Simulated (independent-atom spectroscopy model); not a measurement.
## X-ray reflectivity of Al / GaAs

Simulated: specular X-ray reflectivity by Parratt recursion with Névot-Croce roughness and Henke factors; no beam divergence or background; θ is the grazing angle of incidence, not 2θ. Photon energy 17479.3 eV; layers from the top.

| layer | density (g/cm³) | thickness (nm) | roughness of its top (nm) |
| --- | --- | --- | --- |
| Al | 2.65 | 2.07 | 0.69 |
| GaAs | 5.32 | substrate | 0.1 |

```tsv
θ (°)	log₁₀ R
0.1	-0.03
0.15	-0.48
0.2	-1.58
0.25	-2.23
0.3	-2.77
0.35	-3.29
0.4	-3.84
0.45	-4.41
0.5	-4.85
0.55	-4.87
0.6	-4.75
0.65	-4.68
0.7	-4.67
0.75	-4.70
0.8	-4.76
0.85	-4.84
0.9	-4.93
0.95	-5.04
1	-5.15
1.05	-5.26
1.1	-5.38
1.15	-5.48
1.2	-5.58
1.25	-5.67
1.3	-5.75
1.35	-5.83
1.4	-5.90
1.45	-5.96
1.5	-6.03
1.55	-6.09
1.6	-6.15
1.65	-6.21
1.7	-6.26
1.75	-6.32
1.8	-6.38
1.85	-6.43
1.9	-6.49
1.95	-6.54
2	-6.59
2.05	-6.64
2.1	-6.70
2.15	-6.75
2.2	-6.79
2.25	-6.84
2.3	-6.89
2.35	-6.94
2.4	-6.98
2.45	-7.03
2.5	-7.08
2.55	-7.12
```

The reflectivity stays below one half from 0.15° on. Away from its ends the grid shows 1 minimum deeper than 0.02 in log₁₀ R, and log₁₀ R is -7.1 at 2.55°.
